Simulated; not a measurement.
**BaHfGe: settings compared**

The input file (plane waves):

```yaml
crystal:
  lattice:
    - [4.84405233, 0.05768307, 0.01997558]
    - [-2.37207067, 3.93773331, -0.14614107]
    - [0.03995117, -0.31443222, 8.69746512]
  atoms:
    - { symbol: Ba, position: [0.986046, 0.998734, 0.998894] }
    - { symbol: Ba, position: [0.998372, 0.998, 0.494408] }
    - { symbol: Ge, position: [0.358598, 0.678669, 0.757558] }
    - { symbol: Ge, position: [0.64057, 0.320983, 0.249391] }
    - { symbol: Hf, position: [0.336881, 0.655836, 0.255597] }
    - { symbol: Hf, position: [0.644391, 0.327158, 0.752201] }
kpoints:
  mp_grid: { grid: [4, 5, 2], shift: [0.0, 0.0, 0.5] }
magnetization:
  spin_polarized: false
scf:
  occupations: { method: cold, width: 0.1365 }
hamiltonian:
  pseudopotentials: { kind: paw }
  xc: r2scan
basis:
  ecutwfc: 500
output:
  forces: true
  stress: true
  eigenvalues: true
  write_density: true
  write_potential: true
  elf: true
  volumetric_format: npy
```

Run with:

```bash
dft run input.yaml --threads 1 --pin off --max-ram 2560MiB --backend cpu --events-out ev --progress --plain --runs-dir out
```

Origin of the cell: a known structure type with other elements, at an estimated volume, so it need not be a known compound.

Output of this run (shortened):

```
SCF iter   1: F=—  HF=-51999.775413 eV  Δρ=8.00e-3  dr2=1.88e-1  dr2_τ=4.49e-2
SCF iter   2: F=—  HF=-51999.972495 eV  S|Δr|=    0.00e0  Δρ=5.12e-3  dr2=8.78e-2  dr2_τ=1.90e-3  defer=35
SCF iter   3: F=—  HF=-51999.966502 eV  S|Δr|=    0.00e0  Δρ=3.41e-3  dr2=3.60e-2  dr2_τ=7.53e-4  defer=35
SCF iter   4: F=—  HF=-51999.965216 eV  S|Δr|=    0.00e0  Δρ=1.01e-3  dr2=2.21e-3  dr2_τ=2.39e-4  defer=35
SCF iter   5: F=—  HF=-51999.965043 eV  S|Δr|=    0.00e0  Δρ=5.62e-4  dr2=7.53e-4  dr2_τ=1.32e-5  defer=35
SCF iter   6: F=—  HF=-51999.965156 eV  S|Δr|=    0.00e0  Δρ=2.71e-4  dr2=1.80e-4  dr2_τ=2.04e-6  defer=35
SCF iter   7: F=—  HF=-51999.965243 eV  S|Δr|=    0.00e0  Δρ=7.80e-5  dr2=2.22e-5  dr2_τ=1.27e-6  defer=35
SCF iter   8: F=—  HF=-51999.965325 eV  S|Δr|=    0.00e0  Δρ=5.28e-5  dr2=1.27e-5  dr2_τ=1.16e-6  defer=35
SCF iter   9: F=—  HF=-51999.965322 eV  S|Δr|=    0.00e0  Δρ=2.34e-5  dr2=1.28e-6  dr2_τ=3.09e-8  defer=35
SCF iter  10: F=—  HF=-51999.965323 eV  S|Δr|=    0.00e0  Δρ=7.39e-6  dr2=1.25e-7  dr2_τ=1.26e-8  defer=35
SCF iter  11: F=-51999.965323 eV  HF=-51999.965323 eV  S|Δr|=    0.00e0  Δρ=3.78e-6  dr2=2.93e-8  dr2_τ=1.85e-9
SCF 1 converged in 11 iterations: F = -51999.965323 eV  dr2 = 2.93e-8
SCF converged after 11 iterations
Stability not checked: this state was not tested for a lower state beside it, because cold or Methfessel-Paxton smearing, or corrected tetrahedra, fill the levels in a way that the test cannot read (fill_not_monotonic; […]
Free energy (F): -51999.965323 eV
Harris-Foulkes:  -51999.965323 eV  (|F-HF|=1.13e-8)
Internal energy: -51999.966322 eV  (E = F + TS)
E sigma→0 (E₀):  -51999.965656 eV
Entropy (-TS):   0.000998 eV (0.166 meV/atom)
Fermi energy:    12.362038 eV
--- Per-component energies (eV) ---
  E_band       = -604.021615
  E_kinetic    = 1417.923131
  E_local      = -19236.854876  (includes V_loc(G=0)·N_el)
  E_nonlocal   = -1546.186322
  E_hartree    = 8804.632184
  E_xc         = -1021.472762
  E_vxc        = -1020.650657  (∫ρ·V_xc dr)
  E_paw        = -28474.638799  (= ΣΔE_a)
  E_vpaw       = 2121.369750  (= ΣTr[D̂ρ^β])
  E_aug_tail   = 0.000029  (compensation charges beyond the density's cutoff)
  E_vtau       = 51.106159  (kinetic-family band-sum trace: ∫τ·v_τ [+ j·A + Jᵃ·Aᵃ] dr)
  E_ewald      = -11941.981250
  E_core_change = -1.387656  (= ΣΔE_core)
  E_smearing   = 0.000998  (= −TS)
  Σ components = -51999.965323   (vs F -51999.965323, Δ=0.00e0)
[… 2 lines left out …]
  atom   2  Ba    -0.026592     0.049095     0.457908
  atom   3  Ge    -1.278855    -0.746307    -0.147642
  atom   4  Ge     1.005251     0.231157    -0.075801
  atom   5  Hf    -0.906280    -0.044421    -0.174193
  atom   6  Hf     1.009137     0.503723    -0.270224
  max |Σ_I F_I| component: 5.20e-6 eV/Å
--- Stress (GPa, compression-positive) ---
        1.397696      -1.598599      -0.014922
       -1.598599       5.044401       1.798129
       -0.014922       1.798130       6.841476
  P = ⅓ Tr σ = 4.4279 GPa (44.279 kbar)
```

The same input was run again with these changes:

1. `hamiltonian.xc` r2scan → revpbe
2. `scf.eigensolver.kind` default → davidson; `scf.initial_density.chi_scale` default → 0.3; `basis.ecutwfc` 500 → "600 eV"
3. `basis.ecutrho_ratio` default → 4
4. `basis.ecutrho_ratio` default → 0; `scf.max_iter` default → 80

| run | end | SCF iterations | P (GPa) | max force component (eV/Å) | moment (μB) | ΔE(σ→0) (meV/atom) |
| --- | --- | --- | --- | --- | --- | --- |
| base | converged | 11 | 4.43 | 1.279 | – | 0 |
| 1 | converged | 9 | 5.98 | 1.292 | – | – |
| 2 | converged | 15 | 4.43 | 1.279 | – | -0.51 |
| 3 | converged | 11 | 4.43 | 1.279 | – | 0.00 |
| 4 | input refused | 0 | – | – | – | – |

Energies are compared only where functional, datasets, charge and starting cell are the same.

Caveats of the base run: no moments, though an odd count or open d shells may carry them; no spin-orbit coupling, though heavy elements are present; the k mesh is coarse if the cell is a metal.

Run 1: forces of this functional can be a tenth off on datasets made under PBE.

Time of the base run: 29 s of wall time on 1 CPU thread(s) of a shared host, from the program's own first density.
